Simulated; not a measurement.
An unnamed-code run. Input:

Unnamed-code input:
```yaml
crystal:
  lattice:
    - [5.3569117183, 0.0, 0.0]
    - [0.0, 5.3569117183, 0.0]
    - [0.0, 0.0, 5.3569117183]
  atoms:
    - { symbol: Si, position: [0.25, 0.0, 0.5] }
    - { symbol: Si, position: [0.75, 0.0, 0.5] }
    - { symbol: Si, position: [0.5, 0.25, 0.0] }
    - { symbol: Si, position: [0.5, 0.75, 0.0] }
    - { symbol: Si, position: [0.0, 0.5, 0.25] }
    - { symbol: Si, position: [0.0, 0.5, 0.75] }
    - { symbol: C, position: [0.0, 0.25, 0.5] }
    - { symbol: C, position: [0.0, 0.75, 0.5] }
    - { symbol: C, position: [0.25, 0.5, 0.0] }
    - { symbol: C, position: [0.75, 0.5, 0.0] }
    - { symbol: C, position: [0.5, 0.0, 0.75] }
    - { symbol: C, position: [0.5, 0.0, 0.25] }
kpoints:
  mp_grid: { grid: [5, 5, 5] }
basis: { xc_grid: 2 }
hamiltonian:
  xc: pbe
  pseudopotentials: { kind: paw }
scf:
  occupations: { method: gaussian, width: 0.01 }
relax:
  f_tol: 0.01
  max_steps: 60
  cell: { stress_tol: 0.015 }
output: { eigenvalues: true }
```

Output (shortened):

```
Relaxation: its limit of steps is 60 (relax.max_steps)
Pseudopotentials: kind: paw
Pseudopotential: Si, paw, valence charge 4
Pseudopotential: C, paw, valence charge 4
Functional definition: PBE
Crystal: 12 atoms, lattice volume = 153.725 Å³
Basis set: ecut = 420 eV, 2969 PW (Γ), exchange–correlation on 72×72×72 points (8 copies of the dense FFT grid, shifted against one another)
Bands: 36, of which v1, the nominal top of the filled ones, is band 24 counted from 1 (23 counted from 0)
Symmetry: 48 space group operations
Space group: Pm-3n (ITA 223), of the structure as read, at distance tolerance 5.4e-5 Å
k-points: 10 of 125
Initial wavefunctions: pseudopotential atomic-orbital guess
Eigensolver: davidson
Functional: x = pbe(κ = 0.804, μ = 0.2195149727645171), c = pbe(β = 0.06672455060314922)
all-band conjugate gradients solve this SCF's bands
SCF 1 converged in 7 iterations: F = -5320.280855 eV  dr2 = 1.77e-8
relax step   1: F+E_penalty+E_count = -5320.28085545 eV  Δ(F+E_penalty+E_count) = +0.000e0 eV  max|allowed force component| = 5.039e-17 eV/Å  Δτ_max = 0.0000 Å  P = +0.037 GPa  Ω = 153.725 Å³  (7 SCF iters, dr2 threshold 1.00e-7 eV, accepted)
density extrapolation: transplant  |δρ|_rms = 6.856e-2 e/Å³  SAD shift = 4.081e-5 e/Å³
Crystal: 12 atoms, lattice volume = 153.742 Å³
Initial density: handed on by an earlier stage of this run
Initial wavefunctions: those handed on with the density
SCF 2 converged in 4 iterations: F = -5320.280835 eV  dr2 = 7.73e-10
relax step   2: F+E_penalty+E_count = -5320.28083491 eV  Δ(F+E_penalty+E_count) = +2.053e-5 eV  max|allowed force component| = 9.671e-17 eV/Å  Δτ_max = 0.0000 Å  P = +0.018 GPa  Ω = 153.742 Å³  energy of the carried Pulay correction = -2.346e-5 eV  (4 SCF …
density extrapolation: transplant  |δρ|_rms = 6.855e-2 e/Å³  SAD shift = 3.887e-5 e/Å³
Crystal: 12 atoms, lattice volume = 153.758 Å³
SCF 3 converged in 5 iterations: F = -5320.280813 eV  dr2 = 1.50e-10
relax step   3: F+E_penalty+E_count = -5320.28081349 eV  Δ(F+E_penalty+E_count) = +2.142e-5 eV  max|allowed force component| = 6.847e-17 eV/Å  Δτ_max = 0.0000 Å  P = +0.000 GPa  Ω = 153.758 Å³  energy of the carried Pulay correction = -4.581e-5 eV  (5 SCF …
Crystal: 12 atoms, lattice volume = 153.758 Å³
Initial wavefunctions: pseudopotential atomic-orbital guess (no wavefunctions were taken with the density)
SCF 4 converged in 5 iterations: F = -5320.280813 eV  dr2 = 5.24e-13
relax step   4: F+E_penalty+E_count = -5320.28081349 eV  Δ(F+E_penalty+E_count) = -5.002e-11 eV  max|allowed force component| = 5.190e-17 eV/Å  Δτ_max = 0.0000 Å  P = +0.001 GPa  Ω = 153.758 Å³  stress off target by 5.71e-4 GPa  SCF on the basis re-selected …
SCF converged after 5 iterations
Stability not checked: this state was not tested for a lower state beside it, because too few of the mixer's solves of this state at the end of the SCF gave a …
Free energy (F): -5320.280813 eV
Harris-Foulkes:  -5320.280813 eV  (|F-HF|=9.09e-13)
Internal energy: -5320.280813 eV  (E = F + TS)
E sigma→0 (E₀):  -5320.280813 eV
Fermi energy:    8.043901 eV
--- Per-component energies (eV) ---
  E_band       = 53.940295
  E_kinetic    = 808.173087
  E_local      = -1086.269000  (includes V_loc(G=0)·N_el)
  E_nonlocal   = 309.829546
  E_hartree    = 364.009657
  E_xc         = -629.486151
  E_vxc        = -651.246350  (∫ρ·V_xc dr)
  E_paw        = -3671.806436  (= ΣΔE_a)
  E_vpaw       = -54.566381  (= ΣTr[D̂ρ^β])
  E_aug_tail   = 0.000078  (compensation charges beyond the density's cutoff)
  E_ewald      = -1414.731595
  E_smearing   =  0.000000  (= −TS)
  E_closure    = 0.000000  (closes the sum)
  Σ components = -5320.280813   (vs F -5320.280813, Δ=0.00e0)
--- Forces (eV/Å), atoms counted from 1 ---
  atom   1  Si     0.00000000     0.00000000     0.00000000
  atom   2  Si     0.00000000     0.00000000     0.00000000
  atom   3  Si     0.00000000     0.00000000     0.00000000
  atom   4  Si     0.00000000     0.00000000     0.00000000
  atom   5  Si     0.00000000     0.00000000     0.00000000
  atom   6  Si     0.00000000     0.00000000     0.00000000
  atom   7  C      0.00000000     0.00000000     0.00000000
  atom   8  C      0.00000000     0.00000000     0.00000000
  atom   9  C      0.00000000     0.00000000     0.00000000
  atom  10  C      0.00000000     0.00000000     0.00000000
  atom  11  C      0.00000000     0.00000000     0.00000000
  atom  12  C      0.00000000     0.00000000     0.00000000
  max |Σ_I F_I| component: 2.26e-17 eV/Å
--- Stress (GPa, compression-positive) ---
        0.000571       0.000000       0.000000
        0.000000       0.000571       0.000000
        0.000000       0.000000       0.000571
  P = ⅓ Tr σ = 0.0006 GPa (0.006 kbar)
  The stress holds the Pulay correction. Without it, at fixed plane waves, as pw.x and ABINIT print it: P = -0.2200 GPa
  The stress includes an estimate of the error left by incomplete SCF convergence (largest component 0.0000 GPa).
--- Band table (eV; the first three rows and the last of 10) ---
  k-point 0: bands = ["-7.9668", "-5.7075", "-5.7075", "-3.1305", "-3.1305", "-3.1305", "-1.3608", "-1.3608", "-0.0620", "-0.0074", "-0.0074", "-0.0074", "3.4862", "3.4862", "3.4862", "4.6143", "4.6143", "4.6143", "5.1225", "5.1225", "5.1225", "7.1029", …
  k-point 1: bands = ["-7.8191", "-6.0506", "-5.5499", "-3.5577", "-3.0913", "-3.0913", "-1.4450", "-1.3743", "-0.0928", "-0.0928", "0.3143", "0.9783", "3.3185", "3.3185", "3.6083", "4.2062", "4.7803", "4.7803", "4.9162", "5.1396", "5.1396", "6.2065", …
  k-point 2: bands = ["-7.3918", "-6.7456", "-5.0887", "-4.3720", "-3.0232", "-3.0232", "-1.4604", "-1.4139", "-0.2406", "-0.2406", "1.6539", "2.5753", "3.1332", "3.3164", "3.3164", "3.9530", "4.2154", "4.2154", "4.4007", "4.4435", "5.9166", "5.9166", …
  k-point 9: bands = ["-6.3290", "-5.8618", "-5.8618", "-5.0821", "-5.0821", "-4.8072", "0.9562", "0.9880", "1.2828", "1.2828", "1.3086", "2.2553", "2.2553", "3.2021", "3.3887", "3.8621", "3.8621", "4.3321", "4.3321", "4.4538", "5.0295", "5.0295", "5.1239", …
  band table: 36 of 36 bands, residual norms ≤ 1.0e-3 eV
--- Relaxed structure (3 steps of the walk, 3 accepted, 1 SCFs on fresh bases) ---
  F+E_penalty+E_count = -5320.28081349 eV   max|allowed force component| = 5.190e-17 eV/Å   (the final SCF, on the basis selected at the relaxed cell)
to start a new deck from the relaxed geometry:
  cell:  # Å, volume = 153.7580 Å³
    - [5.3572987719085505, 0.0, 0.0]
    - [0.0, 5.3572987719085505, 0.0]
    - [0.0, 0.0, 5.3572987719085505]
  atoms:
    - { symbol: Si, position: [0.24999999999999997, 0.0, 0.49999999999999994] }
    - { symbol: Si, position: [0.7499999999999998, 0.0, 0.49999999999999994] }
    - { symbol: Si, position: [0.49999999999999994, 0.24999999999999997, 0.0] }
    - { symbol: Si, position: [0.49999999999999994, 0.7499999999999998, 0.0] }
    - { symbol: Si, position: [0.0, 0.49999999999999994, 0.24999999999999997] }
    - { symbol: Si, position: [0.0, 0.49999999999999994, 0.7499999999999998] }
    - { symbol: C, position: [0.0, 0.24999999999999997, 0.49999999999999994] }
    - { symbol: C, position: [0.0, 0.7499999999999998, 0.49999999999999994] }
    - { symbol: C, position: [0.24999999999999997, 0.49999999999999994, 0.0] }
    - { symbol: C, position: [0.7499999999999998, 0.49999999999999994, 0.0] }
    - { symbol: C, position: [0.49999999999999994, 0.0, 0.7499999999999998] }
    - { symbol: C, position: [0.49999999999999994, 0.0, 0.24999999999999997] }
```

Cost: roughly 10 core-seconds on shared cores.

The start of the workflow was typed in or built on a structure type; neither database checked (COD, Materials Project) lists it. It is not the phase usual at ambient conditions (space group No. 186, 216). Symmetry was held in the PBE relaxation; whether a distortion lowers the energy is not shown.

Potentials: the later of the program's two PAW sets.

The unnamed code is a plane-wave DFT program.
